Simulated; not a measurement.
Total density of states per atom from plane-wave PAW r²SCAN, in 0.25 eV bins, energy from the valence-band maximum:

```
E (eV) | states/eV/atom
    -7.88 |  0.00
    -7.63 |  0.00
    -7.38 |  0.00
    -7.13 |  0.00
    -6.88 |  0.00
    -6.63 |  0.00
    -6.38 |  0.00
    -6.13 |  0.00
    -5.88 |  0.00
    -5.63 |  0.00
    -5.38 |  0.00
    -5.13 |  0.00
    -4.88 |  0.00
    -4.63 |  0.00
    -4.38 |  0.00
    -4.13 |  0.00
    -3.88 |  0.00
    -3.63 |  0.00
    -3.38 |  0.00
    -3.13 | # 0.12
    -2.88 | ## 0.31
    -2.63 | ### 0.68
    -2.38 | #### 0.85
    -2.13 | #### 0.81
    -1.88 | ### 0.63
    -1.63 | ####### 1.48
    -1.38 | ############################## 5.95
    -1.13 | ############### 2.94
    -0.88 | ######### 1.79
    -0.63 | ###### 1.28
    -0.38 | ##### 0.91
    -0.13 | # 0.26
     0.12 |  0.00
     0.37 |  0.00
     0.62 |  0.07
     0.87 | ################ 3.19
     1.12 | ############# 2.63
     1.37 | ## 0.44
     1.62 | ### 0.64
     1.87 | ########## 1.92
     2.12 | ##### 0.93
     2.37 | ############### 2.95
     2.62 | ####################### 4.64
     2.87 | #### 0.87
```

Question: Which compound is it?
(A) TiC, rock salt
(B) TaAs, I4_1md (Ta on 4a, As on 4a)
(C) NdAs, rock salt
(D) TaSiAs, P4/nmm (Ta on 2c, Si on 2a, As on 2c)

Answer: C, NdAs, rock salt. Top 1 eV of the valence band: As 4p 53 %, Nd 4f 22 %, Nd 5d 22 %. Bottom 1 eV of the conduction band: Nd 4f 87 %, Nd 5d 9 %. Projections are on Löwdin-orthogonalised atomic valence shells; empty p or d shells of many metals are not among them.

Space group Fm-3m (rock salt). The workflow started from an entry of the Crystallography Open Database (COD). Whether it is the stable phase at ambient conditions was not checked. Symmetry was held in the r²SCAN relaxation, as lowered by the spin order; its stability against distortions is not shown here. Spin order of the final state: antiferromagnetic, chosen from 2 collinear starts compared on coarse meshes (ties went to the first, and starts can fall back to one state), not a proven ground state. The 4f shell is in the valence, and the state reached may lie above the lowest one. Other orbital occupations within this spin state were not tried. No Hubbard U is applied. Scalar-relativistic: spin–orbit coupling is off unless named, which matters more the heavier the elements.

Potentials: the later of the program's two PAW sets.
